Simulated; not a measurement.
## ThCoGe (BaPtSb-type structure)

Computed with an electronic-structure code (plane waves, PAW, 420 eV cutoff): PBEsol, scalar-relativistic, collinear spin, Γ-centred 10×10×8 mesh, 0.05 eV Gaussian smearing. The datasets are the program's generated set soft_2.

```
CELL_PARAMETERS angstrom
4.13000 0.00000 0.00000
-2.06500 3.57669 0.00000
0.00000 0.00000 3.90369
ATOMIC_POSITIONS crystal
Th 0.00000 0.00000 0.00000
Co 0.66667 0.33333 0.50000
Ge 0.33333 0.66667 0.50000
```

This is a trial structure made by placing the elements on a prototype's sites, so it needn't be the stable form.

Magnetic state: non-magnetic, site spin moments none.

The cell is relaxed to zero pressure at this level.

Path: Γ–M–K–Γ–A–L–H–A | L–M | H–K, with Γ = (0.000, 0.000, 0.000), M = (0.500, 0.000, 0.000), K = (0.333, 0.333, 0.000), A = (0.000, 0.000, 0.500), L = (0.500, 0.000, 0.500), H = (0.333, 0.333, 0.500) in reciprocal vectors of the calculation's cell.

Problem. Is it a metal or an insulator, and if it has a gap, where are the band edges on this path?

Solution. A metal: bands cross the Fermi level.

Levels between -5 and 3 eV from the Fermi level at the path's named points (both spins alike):
| point | below E_F (eV) | above E_F (eV) |
| --- | --- | --- |
| Γ | -2.88 -2.88 -2.74 -1.28 -1.28 -0.18 -0.01 -0.01 | 0.21 1.85 2.54 2.54 2.76 2.76 |
| M | -4.82 -2.30 -2.18 -1.77 -1.42 -1.31 -0.17 | 0.34 0.68 1.92 2.33 2.40 2.92 2.93 |
| K | -3.99 -3.25 -2.57 -1.78 -1.46 -0.92 -0.66 | 0.81 1.10 1.50 1.86 2.06 2.98 2.99 |
| A | -4.66 -3.11 -3.11 -1.68 -1.68 -0.76 | 0.85 0.85 1.22 2.23 2.23 2.39 2.42 2.42 |
| L | -3.32 -3.32 -2.51 -1.21 -1.08 -1.02 -0.64 -0.43 | 0.57 2.34 2.46 2.79 2.92 2.93 |
| H | -4.81 -2.28 -1.55 -1.24 -1.06 -0.74 -0.49 -0.49 | 0.23 2.25 2.33 2.47 2.90 |

The calculation's cell holds 43 valence electrons, an odd number. Without magnetic order each band takes two, so one stays part-filled and the crystal must be a metal. (Only strong correlation, outside this picture, could make a Mott insulator of it.)

Spin–orbit coupling, which matters for such heavy elements, is left out. The starting moments died out; a magnetic state reached from other starts isn't excluded.

Time and hardware: a run of the calculation behind this (3 atoms in its input, 2 SCF iterations) took 29 s of wall time on 4 threads of Arm Neoverse V2, with a peak memory of 0.72 GiB. The command was `dft run input.yaml --threads 4 --pin off --max-ram 4096MiB --backend cpu --events-out ev --progress --plain --runs-dir out`. The host was shared, so the time is rough. The program was a development build.
